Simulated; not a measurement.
Al2O3:
```cif
data_Al12O18
_chemical_formula_sum 'Al12 O18'
_space_group_name_H-M_alt 'R-3c :H'
_space_group_IT_number 167
_space_group_name_Hall '-R 3 2"c'
_cell_length_a 4.77383
_cell_length_b 4.77383
_cell_length_c 13.01434
_cell_angle_alpha 90.000
_cell_angle_beta 90.000
_cell_angle_gamma 120.000
loop_
_atom_site_label
_atom_site_type_symbol
_atom_site_symmetry_multiplicity
_atom_site_Wyckoff_symbol
_atom_site_fract_x
_atom_site_fract_y
_atom_site_fract_z
_atom_site_occupancy
Al1 Al 12 c 0.00000 0.00000 0.14793 1
O1 O 18 e 0.30586 0.30586 0.25000 1
```
(The calculation used a cell of 10 atoms; values per cell refer to that cell.)

Relaxed at zero pressure with the unnamed program at the PBEsol level (PAW).

**Question.** The volume is lowered by 6 % and shape and atoms relax at that volume. What pressure results, and how do the axes share the change?

**Answer.** 16.9 GPa; a -2.0 %, b -2.0 %, c -2.2 %; the energy rises by 26 meV/atom.

**Question.** The gap sampled on the k-mesh is 6.03 eV before. And after?

**Answer.** 6.78 eV.

**Question.** Give the new structure.

**Answer.** 
Space group R-3c, hexagonal axes (No. 167); a = 4.680 Å, b = 4.680 Å, c = 12.729 Å, α = 90.00°, β = 90.00°, γ = 120.00°

```
atom  site  symmetry       x       y       z
----  ----  --------  ------  ------  ------
Al     12c        3.  0.0000  0.0000  0.1480
O      18e        .2  0.3065  0.3065  0.7500
```

The phase is kept; no other phase was compared at this pressure.

Symmetry was held in the PBEsol relaxation.

Potentials: the later of the program's two PAW sets.
